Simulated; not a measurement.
Clean, relaxed (010) surface of ZrSi2, space group Cmcm (No. 63) (top face towards +c; atoms held fixed, by place in the list: 1, 2, 3, 4, 5, 6):

```
CELL_PARAMETERS angstrom
3.65677 0.00000 0.00000
0.00000 3.67426 0.00000
0.00000 0.00000 31.57264
ATOMIC_POSITIONS crystal
Si 0.25000 0.50000 0.26922
Si 0.75000 0.00000 0.26943
Zr 0.75000 0.50000 0.33635
Si 0.25000 0.00000 0.35977
Si 0.75000 0.00000 0.40956
Zr 0.25000 0.50000 0.43297
Si 0.25000 0.00000 0.49992
Si 0.75000 0.50000 0.50014
Zr 0.75000 0.00000 0.56683
Si 0.25000 0.50000 0.59119
Si 0.75000 0.50000 0.64286
Zr 0.25000 0.00000 0.66154
Si 0.25000 0.50000 0.73172
Si 0.75000 0.00000 0.73134
```

The calculation used an electronic-structure code, DFT PBEsol, scalar-relativistic, plane waves, PAW. Plane waves to 420 eV, a k mesh through Γ of 8×8×1 on the computed 14-atom cell and Gaussian smearing (0.10 eV); no spin polarisation. A dipole correction removes the field between periodic images along c.

N (atom) is adsorbed on the top face, one adsorbate per 13.4 Å², and relaxed from 3 starting sites (fractions of a and b). The adsorption energy is E(slab + adsorbate) − E(slab) − E(free adsorbate, spin-polarised where open-shell). Heights count from the highest slab atom after relaxation. Δφ is the top face's. Δp counts per cell along +c. Bonded neighbours lie within 1.25 times the sum of covalent radii (1.35 for H) and, on that scale, within 12 % of the closest. With the adsorbate the cell is lengthened along c to keep the vacuum.

```csv
start,ends at,E_ads (eV),height (Å),shortest contact,Δφ (eV),Δp (e·Å)
"top (Si) at (0.25, 0.50)","(0.25, 0.50), 1 bonded neighbour (Si), largest slab move 1.2 Å",-3.24,0.32,N–Si 1.68 Å,+0.42,-0.032
"hollow (Si-Si) at (0.75, 0.50), 1.0 Å under the top layer","(0.75, 0.50), 1 bonded neighbour (Si), largest slab move 1.5 Å",-4.20,-2.62,N–Si 1.73 Å,+0.04,-0.003
"bridge (Si-Si) at (0.50, 0.25)","(0.69, 0.44), 2 bonded neighbours (Si)",-5.71,0.88,N–Si 1.78 Å,-0.12,+0.007
```

Among the sites tried, the lowest end comes from the bridge (Si-Si) at (0.50, 0.25) start; other sites may lie lower.

Each end is the local minimum or symmetric point that its start leads to. Where slab atoms move by over 1 Å the face has restacked or been rebuilt, which that row's energy includes.

Spin polarisation was left out, and a magnetic state may lie lower.

Wall times, where recorded: PBEsol single point, 35 s on one thread; PBEsol relaxation (4 runs, 14 to 15 atoms), 3.1 to 8.3 min each on 2 threads; PBEsol cell relaxation (6 atoms), 9 min on one thread. They ran on various Intel Xeon processors (where recorded). Launch command of the longest: `dft run input.yaml --threads 1 --pin off --max-ram 2560MiB --backend cpu --events-out ev --progress --plain --runs-dir out`. Each time covers all that its run computed. Some hosts were shared with other jobs. The program was a development build.
